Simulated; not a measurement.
Given:

YbSi2 in space group P6/mmm (No. 191; Yb on 1a, Si on 2d), a = 4.0017 Å, b = 4.0017 Å, c = 3.8133 Å, α = 90.00°, β = 90.00°, γ = 120.00°.

This is the PBEsol-relaxed structure.

All from PBEsol in a plane-wave PAW code, unless another level is named. Give the bulk modulus (Birch–Murnaghan fit).

77.7 GPa.

Predict the highest zone-centre frequency.

13.61 THz.

The first step of the workflow began from a Materials Project structure, measured or hypothetical; the Crystallography Open Database files this formula in space group No. 191, but the cells were not matched. Its standing as an ambient phase is unchecked. The PBEsol relaxation kept the symmetry of its start; of distortions, only those at the zone centre were tested. No spin polarisation was allowed. The 4f shell is in the valence. No Hubbard U is applied. As this level gives no gap, phonon frequencies hold no LO–TO term and depend on the k-mesh and smearing (Fermi–Dirac, 0.1 eV here). Spin–orbit coupling is left out wherever it is not named.

Potentials: the later of the program's two PAW sets.
